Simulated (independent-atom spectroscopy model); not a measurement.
Simulated ion backscattering from a thin film (Rutherford cross sections with L'Ecuyer screening, mean atomic weights, no energy loss or resonances); ideal resolution, and atoms about as light as the ion give no peak. Conditions: 2 MeV ⁴He ions, scattering angle 150°.

Task: Which composition gives this spectrum?

| energy (keV) | relative intensity |
| --- | --- |
| 169 | 0.23 |
| 770 | 20.7 |
| 1170 | 19.5 |
| 1550 | 100.0 |

In this model the signal per atom, relative to the largest, is 0.00566 for the peak at 169, 0.0738 for the peak at 770, 0.244 for the peak at 1170, 1.00 for the peak at 1550.

A. Li₂Si₄Ni₅O₁₄
B. Li₂Si₂NiO₆
C. Li₃SiNi₃O₈
D. Li₅Si₂NiO₈

Result: A. Assignments: 169 Li, 770 O, 1170 Si, 1550 Ni. Intensity over signal per atom gives Li 0.23/0.00566 ≈ 40, O 20.7/0.0738 ≈ 280, Si 19.5/0.244 ≈ 80, Ni 100.0/1.00 ≈ 100, in the ratio 2 : 14 : 4 : 5.
